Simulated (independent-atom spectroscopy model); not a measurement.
# X-ray reflectivity of AlN / SiC

Calculated: specular X-ray reflectivity by Parratt recursion with Névot-Croce roughness and Henke factors; no beam divergence or background; θ is the grazing angle of incidence, not 2θ. Photon energy 6930.3 eV; layers from the top.

```tsv
layer	density (g/cm³)	thickness (nm)	roughness of its top (nm)
AlN	3.13	15.5	0.71
SiC	3.21	substrate	0.53
```

| θ (°) | log₁₀ R |
| --- | --- |
| 0.1 | -0.01 |
| 0.15 | -0.01 |
| 0.2 | -0.01 |
| 0.25 | -0.02 |
| 0.3 | -0.12 |
| 0.35 | -1.13 |
| 0.4 | -1.43 |
| 0.45 | -1.69 |
| 0.5 | -1.98 |
| 0.55 | -2.26 |
| 0.6 | -2.46 |
| 0.65 | -2.60 |
| 0.7 | -2.72 |
| 0.75 | -2.87 |
| 0.8 | -3.05 |
| 0.85 | -3.24 |
| 0.9 | -3.38 |
| 0.95 | -3.47 |
| 1 | -3.55 |
| 1.05 | -3.66 |
| 1.1 | -3.81 |
| 1.15 | -3.98 |
| 1.2 | -4.12 |
| 1.25 | -4.21 |
| 1.3 | -4.27 |
| 1.35 | -4.34 |
| 1.4 | -4.47 |
| 1.45 | -4.63 |
| 1.5 | -4.79 |
| 1.55 | -4.89 |
| 1.6 | -4.95 |
| 1.65 | -5.00 |
| 1.7 | -5.09 |
| 1.75 | -5.24 |
| 1.8 | -5.42 |
| 1.85 | -5.56 |
| 1.9 | -5.63 |
| 1.95 | -5.67 |
| 2 | -5.73 |
| 2.05 | -5.86 |
| 2.1 | -6.04 |
| 2.15 | -6.23 |
| 2.2 | -6.34 |
| 2.25 | -6.37 |
| 2.3 | -6.40 |
| 2.35 | -6.49 |
| 2.4 | -6.66 |
| 2.45 | -6.88 |
| 2.5 | -7.07 |
| 2.55 | -7.14 |

The reflectivity stays below one half from 0.35° on. Away from its ends the grid shows no minima deeper than 0.02 in log₁₀ R, and log₁₀ R is -7.1 at 2.55°.
